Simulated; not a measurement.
A starting guess for Cr:

```yaml
crystal:
  lattice:
    - [-1.44000, 1.44000, 1.44000]
    - [1.44000, -1.44000, 1.44000]
    - [1.44000, 1.44000, -1.44000]
  atoms:
    - { symbol: Cr, position: [0.00000, 0.00000, 0.00000], spin: 3.0 }
```

**Question.** What pressure does PBEsol (plane waves, PAW) find here?

**Answer.** -16.8 GPa.

**Question.** Cell and atoms are relaxed under the start's symmetry. What changes?

**Answer.** The volume shrinks by 6.6 % and the energy changes by -44 meV/atom; space group Im-3m. Structure at the end of this relaxation, on a 16×16×16 k-mesh:
```yaml
crystal:
  lattice:
    - [-1.40738, 1.40738, 1.40738]
    - [1.40738, -1.40738, 1.40738]
    - [1.40738, 1.40738, -1.40738]
  atoms:
    - { symbol: Cr, position: [0.00000, 0.00000, 0.00000] }
```

Symmetry was held in the PBEsol relaxation. The workflow began spin-polarised and lost its moments. The results are thus for non-magnetic Cr. Textbook magnetic order: a spin-density-wave antiferromagnet, which a one-atom cell cannot hold.

Potentials: the later of the program's two PAW sets.
